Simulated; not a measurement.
BaF$_{2}$ (fluorite, Fm-3m) under volume change, the unnamed program at the PBEsol level (PAW), scaled uniformly.

| V (Å³/atom) | E − E(relaxed) (meV/atom) | P (GPa) | gap on the k-mesh (eV) |
|---|---|---|---|
| 17.530 | 36.0 | 7.29 | 7.21 |
| 18.108 | 15.0 | 4.42 | 7.08 |
| 18.686 | 3.5 | 2.01 | 6.95 |
| 19.263 | 0.0 | -0.01 | 6.83 |
| 19.841 | 3.2 | -1.70 | 6.70 |
| 20.419 | 11.9 | -3.13 | 6.58 |
| 20.997 | 25.4 | -4.32 | 6.47 |

Question: What does a third-order Birch–Murnaghan fit give for V₀, B₀ and B′?

Answer: V₀ = 19.26 Å³/atom, B₀ = 61.6 GPa, B′ = 4.8.

Question: How does the gap respond to pressure near equilibrium?

Answer: dE_g/d ln V ≈ -4.1 eV, so dE_g/dP = −(dE_g/d ln V)/B₀ ≈ 67 meV/GPa (for the gap sampled on this mesh).

The cell was relaxed with PBEsol under the symmetry of its start. Scalar-relativistic: spin–orbit coupling is off unless named, which matters more the heavier the elements.

Potentials: the earlier of the program's two PAW sets. The files were generated under PBE; for other functionals the program regenerates the frozen cores, and for LDA and PBEsol the local potential too.
